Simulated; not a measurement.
GaN (wurtzite, P6_3mc) at seven volumes, the unnamed program at the PBEsol level (PAW), shape and atoms relaxed at each. One row is withheld.

```csv
V (Å³/atom),P (GPa),gap on the k-mesh (eV)
10.348,21.84,2.49
10.689,13.36,2.28
11.030,?,?
11.371,0.00,1.88
11.713,-5.22,1.68
12.054,-9.66,1.49
12.395,-13.43,1.31
```

**Question.** Fit the shown pressures and predict the withheld one.

**Answer.** P = (3/2)B₀(x^(7/2) − x^(5/2))[1 + (3/4)(B′ − 4)(x − 1)] with x = (V₀/V)^(2/3). Least squares on the six rows gives V₀ = 11.371 Å³/atom, B₀ = 188 GPa, B′ = 4.39. At V = 11.030, x = 1.0205 and P = 6.12 GPa. The run itself gave 6.14 GPa.

**Question.** Do the same for the gap.

**Answer.** A parabola in y = ln(V/V₀) gives E_g = 1.88 + (-6.6)y + (0)y² eV; at y = -0.0304 that is 2.08 eV. The run gave 2.08 eV.

Symmetry was held in the PBEsol relaxation. Spin–orbit coupling is left out wherever it is not named.

Potentials: the later of the program's two PAW sets.
